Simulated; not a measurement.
Crystals of one structure type (CdI2 type), relaxed and computed with r²SCAN in a plane-wave PAW code.

| crystal | a (Å) | V (Å³/atom) | gap (eV) | ΔH_f (eV/atom) |
|---|---|---|---|---|
| TiS2 | ___ | ___ | ___ | ___ |
| ZrS2 | 3.691 | 23.99 | 1.37 | -1.80 |
| SnS2 | 3.674 | 24.45 | 1.89 | -0.49 |
| HfS2 | 3.648 | 23.56 | 1.55 | -1.80 |

Question: What belongs in the gaps?

Answer: 
- TiS2, a (Å): 3.427
- TiS2, V (Å³/atom): 20.22
- TiS2, gap (eV): 0.22
- TiS2, ΔH_f (eV/atom): -1.50

Weakly bound layers, chains or molecules computed without a dispersion correction, so cells and soft constants are ill determined: TiS2, CdI2 type; ZrS2, CdI2 type; SnS2, CdI2 type; HfS2, CdI2 type. All cells were relaxed under the symmetry of their starts (and spin orders); stability against distortions was not tested throughout. Rows with no word on spin ran without spin polarisation. Spin–orbit coupling is left out wherever it is not named.

Potentials: the earlier of the program's two PAW sets.

Formation energies count from the lowest solids of the elements computed at the same level, not from gases.
